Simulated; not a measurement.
Computed with an electronic-structure code, not measured. Plane-wave DFT: an element X is put into a periodic supercell of the crystal below and the atoms relax. X is one of the candidates, and is told by the neutral defect's formation energy over the elements (uncorrected), its moments where the run had spin, and its relaxed neighbours, eight at most.

```
cell
1.0
     0.0000    3.9158    3.9158
     3.9158    0.0000    3.9158
     3.9158    3.9158    0.0000
Al Gd Lu
4 1 1
Direct
  0.6251 0.1247 0.6251
  0.6251 0.6251 0.1247
  0.6251 0.6251 0.6251
  0.1247 0.6251 0.6251
  0.2500 0.2500 0.2500
  0.0000 0.0000 0.0000
```

- host atoms in supercell: 24
- functional: PBE
- wave cutoff: 420 eV
- k mesh: 3, 3, 3
- k shift: 0, 0, 0 mesh steps
- gaussian smearing: 0.05 eV
- start displacement: 0.05 angstrom
- electrons started on: no chosen atoms
- candidate elements: H, F, Na, Mg, Cl, Br
- found formation energy: 1.539 eV
- found moment change of cell: 0.89 muB
- found absolute moment of cell: 30.55 muB
- found largest move from host sites: 0.09 angstrom
- found added atom moment: 0.02 muB

| supercell vector | supercell times a (host cell vectors) | supercell times b (host cell vectors) | supercell times c (host cell vectors) |
| --- | --- | --- | --- |
| A | -1 | 1 | 1 |
| B | -1 | 1 | -1 |
| C | -1 | -1 | 1 |

| change element | change kind | change place a (host cell vectors) | change place b (host cell vectors) | change place c (host cell vectors) |
| --- | --- | --- | --- | --- |
| X | on Lu | -1 | 0 | 0 |

| found neighbour element | found neighbour distance (angstrom) |
| --- | --- |
| Gd | 3.301 |
| Gd | 3.301 |
| Gd | 3.302 |
| Gd | 3.302 |
| Al | 3.303 |
| Al | 3.303 |
| Al | 3.304 |
| Al | 3.304 |

**Question.** Which element is X?

**Answer.** Na.

Caveats: Gd without a U keeps its half-filled shell, but its 4f levels lie too near the Fermi level; open f or d shells may hold a state above the lowest; one random start near the defect, so other minima are possible; the supercell is small.

Wall-clock times: PBE cell relaxation (6 atoms), 24 s; PBE single point (24 atoms), 27 s; PBE relaxation (24 atoms), 4.5 min. They ran on 8 threads of Arm Neoverse V1. Launch command: `dft run input.yaml --threads 8 --pin off --max-ram 14336MiB --backend cpu --events-out ev --progress --plain --runs-dir out`. Each time covers all that its run computed. The machines were shared, so the times are rough. The program was a development build.
